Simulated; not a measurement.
SrGa$_{4}$ in space group I4/mmm (No. 139; Sr on 2a, Ga on 4e, Ga on 4d), the unnamed program at the PBE level (PAW), all energies at zero smearing, with the estimated change up to a 700 eV cutoff added, with one set of potentials and settings (totals compare only within such a set). Cell of 5 atoms (1 Sr, 4 Ga): -18678.389 eV.

| element | reference phase | E (eV/atom) |
|---|---|---|
| Sr | C2/m, 3 atoms in the cell | -3544.2201 |
| Ga | Cmce, 4 atoms in the cell | -3783.0209 |

Formation energy per atom, worked out: (-18678.389 − 1×(-3544.2201) − 4×(-3783.0209))/5 = -0.417 eV/atom (-40 kJ per mol of atoms), at 0 K, without zero-point energy or fitted corrections.

The first step of the workflow began from a Materials Project structure, measured or hypothetical; the Crystallography Open Database files this formula in space group No. 139, but the cells were not matched. Its standing as an ambient phase is unchecked. Symmetry was held in the PBE relaxation; whether a distortion lowers the energy is not shown. The references are the lowest solids computed at this level, not always the standard phases.

Potentials: the later of the program's two PAW sets.
